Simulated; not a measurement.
In plane-wave PAW PBE, SiS₂ in the orthorhombic phase (Ibam; S on 8j, Si on 4a) relaxes to a = 6.390 Å, b = 11.126 Å, c = 5.592 Å. S has 2 nearest neighbours from 2.15 Å (bent); Si has 4 nearest neighbours from 2.15 Å (tetrahedral). Its formation energy from the elements is -0.68 eV/atom, with no fitted shifts.

The Kohn–Sham gap is 3.09 eV (indirect). The electron mass is 0.72, 1.4, 1.6 mₑ (principal values).

An equation-of-state fit gives a bulk modulus of 1.1 GPa.

The cell was relaxed with PBE under the symmetry of its start. The volume lies over 15 % above that of the usual cell of this phase: another minimum, or an error of the functional. A crystal of weakly bound chains computed without a dispersion correction: the cell and the soft elastic constants depend strongly on that. The references are the lowest solids computed at this level, not always the standard phases.

Potentials: the later of the program's two PAW sets.
